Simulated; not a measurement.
One crystal and one scan (energy over volume and axial ratio) at two levels, PBE (plane waves to 420 eV, PAW, scalar-relativistic) and PBEsol (plane waves to 420 eV, PAW, scalar-relativistic), each from its own relaxed cell and on its own mesh. The cell shown is that of PBE.

AlB₂ (space group P6/mmm)

```
AlB2
1.0
    3.00770     0.00000     0.00000
   -1.50385     2.60475     0.00000
    0.00000     0.00000     3.28931
Al B
1 2
Direct
  0.00000   0.00000   0.00000
  0.66667   0.33333   0.50000
  0.33333   0.66667   0.50000
```

Grid over V/V₀ and (c/a)/(c/a)₀, subscript 0 meaning the relaxed cell; the conventional c axis lies along z; no internal relaxation.

The energy includes the smearing's −TS. AlB2 was relaxed with its symmetry unable to fall. The PAW data are the program's earlier set. With partly filled bands, the response to shear is sensitive to the k mesh, so small differences along c/a are uncertain. Percentages come from the unrounded values. Both scans cover V/V₀ from 0.920 to 1.080 and (c/a)/(c/a)₀ from 0.920 to 1.080.

| quantity | PBE | PBEsol | PBE − PBEsol |
|---|---|---|---|
| Lattice constant a (Å) | 3.008 | 2.998 | +0.010 (+0.3 %) |
| Lattice constant c (Å) | 3.289 | 3.264 | +0.025 (+0.8 %) |
| Relaxed volume (Å³/atom) | 8.59 | 8.47 | +0.12 (+1.5 %) |
| Modulus against c/a change at fixed volume, (3/4V)·∂²E/∂(ln c/a)² (fit, atoms clamped) (GPa) | 233 | 244 | -11 (-5 %) |

PBE gives the higher value for: lattice constant a; lattice constant c; relaxed volume. PBE gives the lower value for: modulus against c/a change at fixed volume.

(A scan under strain: stresses follow from slopes of the energy per volume, elastic moduli from its curvatures.)
